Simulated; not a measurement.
Si:
```cif
data_Si4
_chemical_formula_sum 'Si4'
_space_group_name_H-M_alt 'P63/mmc'
_space_group_IT_number 194
_space_group_name_Hall '-P 6c 2c'
_cell_length_a 3.82521
_cell_length_b 3.82521
_cell_length_c 6.32354
_cell_angle_alpha 90.000
_cell_angle_beta 90.000
_cell_angle_gamma 120.000
loop_
_atom_site_label
_atom_site_type_symbol
_atom_site_symmetry_multiplicity
_atom_site_Wyckoff_symbol
_atom_site_fract_x
_atom_site_fract_y
_atom_site_fract_z
_atom_site_occupancy
Si1 Si 4 f 0.33333 0.66667 0.06298 1
```

Relaxed at zero pressure with DFT-PBEsol with PAW potentials.

Question: The volume is lowered by 6 % and shape and atoms relax at that volume. What pressure results, and how do the axes share the change?

Answer: 6.6 GPa; a -2.1 %, b -2.1 %, c -1.9 %; the energy rises by 24 meV/atom.

Question: The gap sampled on the k-mesh is 0.30 eV before. And after?

Answer: 0.15 eV.

Question: Give the new structure.

Answer: 
Space group P6₃/mmc (No. 194); a = b = 3.7453 Å, c = 6.2005 Å, α = β = 90.00°, γ = 120.00°

| atom | site | symmetry | x | y | z |
|---|---|---|---|---|---|
| Si | 4f | 3m. | 0.3333 | 0.6667 | 0.0633 |

The phase is kept; no other phase was compared at this pressure.

Space group P6_3/mmc. The first step of the workflow began from a Materials Project structure, measured or hypothetical; the Crystallography Open Database copy checked does not list it. It is not the phase usual at ambient conditions (space group No. 227). The PBEsol relaxation kept the symmetry of its start; its stability against distortions is not shown here.

Potentials: the earlier of the program's two PAW sets. The files were generated under PBE; for other functionals the program regenerates the frozen cores, and for LDA and PBEsol the local potential too.
